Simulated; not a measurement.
## Li2Pt: settings compared

The command:

```bash
dft run input.yaml --threads 1 --pin off --max-ram 2560MiB --backend cpu --events-out ev --progress --plain --runs-dir out
```

input.yaml:

```yaml
crystal:
  lattice:
    - [2.10549943, 3.72362473, 0.01236778]
    - [-2.16598911, 3.76762668, 2.65776828]
    - [2.21008509, -3.77492915, 2.70240078]
  atoms:
    - { symbol: Pt, position: [0.994142, 0.000297, 0.985127] }
    - { symbol: Pt, position: [0.021798, 0.503372, 0.487976] }
    - { symbol: Li, position: [0.310838, 0.345145, 0.011914] }
    - { symbol: Li, position: [0.323142, 0.92728, 0.537122] }
    - { symbol: Li, position: [0.670889, 0.148938, 0.386751] }
    - { symbol: Li, position: [0.613398, 0.627272, 0.872709] }
kpoints:
  mp_grid: { grid: [5, 4, 4], shift: [0.5, 0.5, 0.0] }
magnetization:
  spin_polarized: false
scf:
  occupations: { method: fermi_dirac }
hamiltonian:
  pseudopotentials: { kind: paw }
  xc: pbesol
basis:
  ecutwfc: 420
output:
  forces: true
  stress: true
  eigenvalues: true
```

Origin of the cell: a known structure type with other elements, at an estimated volume, so it need not be a known compound.

The smearing width isn't typed, so it takes its default of 0.1 eV.

Output of this run (shortened):

```
Pseudopotentials: kind: paw
Pseudopotential: Pt, paw, valence charge 18, recommended cutoff 420 eV (normal), Pt.paw
Pseudopotential: Li, paw, valence charge 3, recommended cutoff 420 eV (normal), Li.paw
Functional definition: PBEsol
  exchange = pbesol_x
  correlation = pbesol_c
Crystal: 6 atoms, lattice volume = 86.228 Å³
Basis set: ecut = 420 eV, 1697 PW (Γ), exchange–correlation on 60×72×72 points (8 copies of the dense FFT grid, shifted against one another)
Bands: 30, of which v1, the nominal top of the filled ones, is band 24 counted from 1 (23 counted from 0)
Symmetry: 1 space group operations
Space group: P1 (ITA 1), of the structure as read, at distance tolerance 4.4e-5 Å
k-points: 40 of 80 (time reversal used)
[… 3 lines left out …]
Initial density: superposition of atomic densities (neutral atoms: chi_scale 0, normalization atom), corrected by the library's trained network
Functional: x = pbesol(κ = 0.804, μ = 0.123457), c = pbesol(β = 0.046)
SCF iter   1: F=—  HF=-25582.067074 eV  Δρ=5.54e-3  dr2=2.77e-2
SCF iter   2: F=—  HF=-25582.060905 eV  Δρ=2.75e-3  dr2=7.42e-3
SCF iter   3: F=—  HF=-25582.058124 eV  Δρ=6.49e-4  dr2=8.00e-4
SCF iter   4: F=—  HF=-25582.057934 eV  Δρ=2.79e-4  dr2=9.24e-5
SCF iter   5: F=—  HF=-25582.057911 eV  Δρ=7.52e-5  dr2=7.54e-6
SCF iter   6: F=—  HF=-25582.057910 eV  Δρ=4.40e-5  dr2=2.81e-6
SCF iter   7: F=—  HF=-25582.057910 eV  Δρ=1.49e-5  dr2=3.26e-7
SCF iter   8: F=-25582.057910 eV  HF=-25582.057910 eV  Δρ=3.31e-6  dr2=1.87e-8
SCF 1 converged in 8 iterations: F = -25582.057910 eV  dr2 = 1.87e-8
SCF converged after 8 iterations
Free energy (F): -25582.057910 eV
Harris-Foulkes:  -25582.057910 eV  (|F-HF|=7.51e-9)
Internal energy: -25581.992547 eV  (E = F + TS)
E sigma→0 (E₀):  -25582.025228 eV
Entropy (-TS):   -0.065363 eV (-10.894 meV/atom)
Fermi energy:    9.262120 eV
--- Per-component energies (eV) ---
  E_band       = -999.725937
  E_kinetic    = 1367.822868
  E_local      = -5563.473416  (includes V_loc(G=0)·N_el)
  E_nonlocal   = 274.764783
  E_hartree    = 2106.754860
  E_xc         = -563.051667
  E_vxc        = -659.687783  (∫ρ·V_xc dr)
  E_paw        = -18712.756943  (= ΣΔE_a)
  E_vpaw       = -632.661954  (= ΣTr[D̂ρ^β])
  E_aug_tail   = 0.000418  (compensation charges beyond the density's cutoff)
  E_ewald      = -4492.627412
  E_core_change = 0.573962  (= ΣΔE_core)
  E_smearing   = -0.065363  (= −TS)
  Σ components = -25582.057910   (vs F -25582.057910, Δ=0.00e0)
--- Forces (eV/Å), atoms counted from 1 ---
  atom   1  Pt    -0.238066     0.109048    -0.094595
  atom   2  Pt    -0.331426     0.033212    -0.085181
  atom   3  Li    -0.577389     0.531004     0.486140
  atom   4  Li     0.079395     0.362873    -0.490089
  atom   5  Li     0.437657    -0.768501     0.022119
  atom   6  Li     0.629844    -0.267641     0.161604
  max |Σ_I F_I| component: 1.42e-5 eV/Å
--- Stress (GPa, compression-positive) ---
       -0.728417      -0.148314       0.296560
       -0.148314      -4.293853      -0.135005
        0.296560      -0.135005      -5.250835
  P = ⅓ Tr σ = -3.4244 GPa (-34.244 kbar)
```

The same input was run again with these changes:

1. `scf.n_extra_bands` default → 4
2. `hamiltonian.pseudopotentials` { kind: paw } → { kind: nc }; `magnetization` { spin_polarized: false } → { noncollinear: true, spin_orbit: true }; typed moments: none
3. `kpoints.mp_grid.shift` [0.5, 0.5, 0.0] → [0.5, 0.5, 0.5]

```tsv
run	end	SCF iterations	P (GPa)	max force component (eV/Å)	moment (μB)	ΔE(σ→0) (meV/atom)
base	converged	8	-3.42	0.769	–	0
1	converged	8	-3.42	0.769	–	0.00
2	input refused	0	–	–	–	–
3	converged	8	-3.29	0.769	–	-5.42
```

Energies are compared only where functional, datasets, charge and starting cell are the same.

Caveats of the base run: no moments, though an odd count or open d shells may carry them; no spin-orbit coupling, though heavy elements are present; the k mesh is coarse if the cell is a metal.

The base run took 11 s of wall time on 1 CPU thread(s) of a shared host, from the program's own first density.
